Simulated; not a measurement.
Polymorphs of Sr, each relaxed with plane-wave PAW r²SCAN:

A: β-Sn type (I4_1/amd)
a = 7.432 Å, b = 7.432 Å, c = 4.027 Å, α = 90.00°, β = 90.00°, γ = 90.00°

```
atom  site  symmetry       x       y       z
----  ----  --------  ------  ------  ------
Sr      4a      -4m2  0.0000  0.0000  0.0000
```

B: bcc (W type) (Im-3m)
a = b = c = 4.8102 Å, α = β = γ = 90.00°

| atom | site | symmetry | x | y | z |
|---|---|---|---|---|---|
| Sr | 2a | m-3m | 0.0000 | 0.0000 | 0.0000 |

C: hcp (Mg type) (P6_3/mmc)
a = b = 4.303 Å, c = 7.129 Å, α = β = 90.00°, γ = 120.00°

| atom | site | symmetry | x | y | z |
|---|---|---|---|---|---|
| Sr | 2c | -6m2 | 0.3333 | 0.6667 | 0.2500 |

**Question.** Put the candidates in order of energy per atom at 0 K, lowest first, for r²SCAN.

**Answer.** C (+0 meV/atom), B (+11 meV/atom), A (+247 meV/atom)

Not the usual ambient phase: A; B; C. All cells were relaxed under the symmetry of their starts (and spin orders); stability against distortions was not tested throughout. Scalar-relativistic: spin–orbit coupling is off unless named, which matters more the heavier the elements.

Energies hold the estimated change up to a 700 eV cutoff; steps of a few meV lie near the error of the meshes.

Potentials: the earlier of the program's two PAW sets. The files were generated under PBE; for other functionals the program regenerates the frozen cores, and for LDA and PBEsol the local potential too.
